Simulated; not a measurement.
In plane-wave PAW PBE, BaTiO₃ in the orthorhombic phase (Amm2; Ba on 2a, Ti on 2b, O on 2a, O on 4e) relaxes to a = 3.972 Å, b = 5.782 Å, c = 5.832 Å. Against the elements it lies at -3.09 eV/atom, with no fitted shifts.

The Kohn–Sham gap is 2.39 eV (indirect). Electrons at the band edge weigh 0.57, 0.97, 1.5 mₑ (principal values).

An equation-of-state fit gives a bulk modulus of 870 kbar.

This is a known low-temperature phase of the composition, computed here at zero pressure and temperature. Symmetry was held in the PBE relaxation; its stability against distortions is not shown here. The run is not spin-polarised. The references are the lowest solids computed at this level, not always the standard phases (solids in place of the gases). Scalar-relativistic: spin–orbit coupling is off unless named, which matters more the heavier the elements.

Potentials: the later of the program's two PAW sets.
